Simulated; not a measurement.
The slice is one period of a {100} plane through atoms; its size isn't given.

These are PBEsol (plane waves to 420 eV, PAW, scalar-relativistic) values and carry that method's errors. Inside the PAW spheres the values are not all-electron values, and peaks at nuclei hang on which shells count as valence.

```
|99987643210000000000000123467899|
|99876543210000000000000123456789|
|88776543210000000000000123456778|
|77665432110000000000000112345667|
|66554322100000000000000012234556|
|44443221000000001000000001223444|
|33332211000011111111100001122333|
|22221100000112222222110000011222|
|11111000011223333333221100001111|
|10000000012234444444322100000000|
|00000000122345566655432210000000|
|00000001123456677766543211000000|
|00000001234567788877654321000000|
|00000001234567899987654321000000|
|00000001234678999998764321000000|
|00000011234678999998764321100000|
|00000001234678999998764321000000|
|00000001234567899987654321000000|
|00000001234567788877654321000000|
|00000001123456677766543211000000|
|00000000122345566655432210000000|
|10000000012234444444322100000000|
|11111000011223333333221100001111|
|22221100000112222222110000011222|
|33332211000011111111100001122333|
|44443221000000001000000001223444|
|66554322100000000000000012234556|
|77665432110000000000000112345667|
|88776543210000000000000123456778|
|99876543210000000000000123456789|
|99987643210000000000000123467899|
|99987643211000000000001123467899|
```
Scale: ten equal steps from -1.27 (start of '0') to 1.15 (end of '9'), in the order '0123456789'. Values: log₁₀ of the valence density in e/Å³. The map has 32 points along u (one character each, u = 0 at the left) and 32 along v (v = 0 in the bottom row). The scale is logarithmic, as a density can span decades between atoms and voids.

```
|xxxx9997420000000000000257999xxx|
|xxxx9987410000000000000147899xxx|
|xxx999863100000000000001368999xx|
|99999875200000000000000025789999|
|99998753100000000000000013578999|
|99887531000000000000000001357889|
|77765310000001122211000000135677|
|55432100000123455543210000012345|
|22110000001356777776531000000112|
|00000000013578899988753100000000|
|00000000135789999999875310000000|
|00000000257899999999987520000000|
|00000001368999xxxxx9998631000000|
|0000000147899xxxxxxx998741000000|
|0000000247999xxxxxxx999752000000|
|0000000257999xxxxxxx999752000000|
|0000000247999xxxxxxx999752000000|
|0000000147899xxxxxxx998741000000|
|00000001368999xxxxx9998631000000|
|00000000257899999999987520000000|
|00000000135789999999875310000000|
|00000000013578899988753100000000|
|22110000001356777776531000000112|
|55432100000123455543210000012345|
|77765310000001122211000000135677|
|99887531000000000000000001357889|
|99998753100000000000000013578999|
|99999875200000000000000025789999|
|xxx999863100000000000001368999xx|
|xxxx9987410000000000000147899xxx|
|xxxx9997420000000000000257999xxx|
|xxxx9997520000000000000257999xxx|
```
Scale: ten equal steps from 0.02 (start of '0') to 0.81 (end of '9'), in the order '0123456789'. Values: electron localisation function (ELF). The map has 32 points along u (one character each, u = 0 at the left) and 32 along v (v = 0 in the bottom row). Points within 0.5 Å of a nucleus are blanked (x), as the pseudised field means little there.

Question: Which relaxed crystal do these maps come from?
A. SrF₂ (fluorite)
B. hypothetical HfSi₂ (fluorite)
C. CaF₂ (fluorite)

Answer: A, SrF₂ (fluorite). Atoms on the slice: F at (0.50, 0.50); F at (0.00, 0.00)

All were relaxed with their symmetry unable to fall. HfSi2 is run without spin polarisation. HfSi2 was placed on the fluorite prototype; in this space group it isn't among the measured cells at hand, so it is a hypothetical phase, unless it forms under other conditions. Spin-orbit coupling is left out.
